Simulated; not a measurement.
Yb (hcp (Mg type), P6_3/mmc) under volume change, plane-wave PAW LDA, shape and atoms relaxed at each volume.

```json
[
 {"V (Å³/atom)": "26.717", "E − E(relaxed) (meV/atom)": "21.2", "P (GPa)": "2.80"},
 {"V (Å³/atom)": "27.597", "E − E(relaxed) (meV/atom)": "8.9", "P (GPa)": "1.71"},
 {"V (Å³/atom)": "28.478", "E − E(relaxed) (meV/atom)": "2.1", "P (GPa)": "0.79"},
 {"V (Å³/atom)": "29.359", "E − E(relaxed) (meV/atom)": "0.0", "P (GPa)": "0.00"},
 {"V (Å³/atom)": "30.240", "E − E(relaxed) (meV/atom)": "1.9", "P (GPa)": "-0.68"},
 {"V (Å³/atom)": "31.120", "E − E(relaxed) (meV/atom)": "7.3", "P (GPa)": "-1.27"},
 {"V (Å³/atom)": "32.001", "E − E(relaxed) (meV/atom)": "15.7", "P (GPa)": "-1.78"}
]
```

**Question.** What does a third-order Birch–Murnaghan fit give for V₀, B₀ and B′?

**Answer.** V₀ = 29.36 Å³/atom, B₀ = 24.5 GPa, B′ = 4.0.

The workflow started from an entry of the Crystallography Open Database (COD), which files this formula under 2 space groups. It is not the phase usual at ambient conditions (space group No. 225). The LDA relaxation kept the symmetry of its start; its stability against distortions is not shown here. The workflow began spin-polarised and lost its moments. The volume moved by -29 % from the start of the relaxation. The start was the measured cell, at 41.6 Å³/atom, so this calculation makes the metal far too dense, and its B₀ belongs to that too small volume. The 4f shell is in the valence. No Hubbard U is applied. Spin–orbit coupling is left out wherever it is not named.

Potentials: the later of the program's two PAW sets.
